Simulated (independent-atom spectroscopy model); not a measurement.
## TlF: X-ray fluorescence

Material: TlF, density 7.922 g/cm³ (from a DFT-relaxed cell). Calculated with the Sherman equation for a thick sample under monochromatic light: primary fluorescence only, ideal detector. Only a fixed set of main lines is modelled (Kα, Kβ; from Sc Lℓ, Lη, Lα, Lβ1-4,6,15, Lγ1-3; from Gd Mα and Mβ, which are rough), and Siegbahn partners within 80 eV are merged at their weighted mean. Lines under 1 keV or 0.3 % are left out.

Conditions: 22.163 keV photons, incidence 90°, take-off 30° from the surface.

| energy (keV) | assignment | relative intensity | depth (μm) |
| --- | --- | --- | --- |
| 2.270 | Tl Mα1,2 | 2.4 | 0.67 |
| 2.362 | Tl Mβ | 1.5 | 0.73 |
| 8.953 | Tl Lℓ | 4.4 | 3.5 |
| 10.172 | Tl Lα2 | 11.1 | 4.5 |
| 10.268 | Tl Lα1 | 100.0 | 4.6 |
| 10.994 | Tl Lη | 2.0 | 5.2 |
| 11.812 | Tl Lβ6 | 1.9 | 6.0 |
| 11.931 | Tl Lβ4 | 8.7 | 6.1 |
| 12.213 | Tl Lβ1 | 88.0 | 6.4 |
| 12.269 | Tl Lβ2,15 | 29.6 | 6.4 |
| 12.390 | Tl Lβ3 | 10.3 | 6.5 |
| 14.291 | Tl Lγ1 | 12.4 | 4.5 |
| 14.625 | Tl Lγ2 | 1.7 | 4.7 |
| 14.738 | Tl Lγ3 | 1.6 | 3.7 |

The depth is the 1/e sampling depth of each line in this geometry.

No peak is listed for F: its lines are not excited, lie outside the range or fall under the cut.
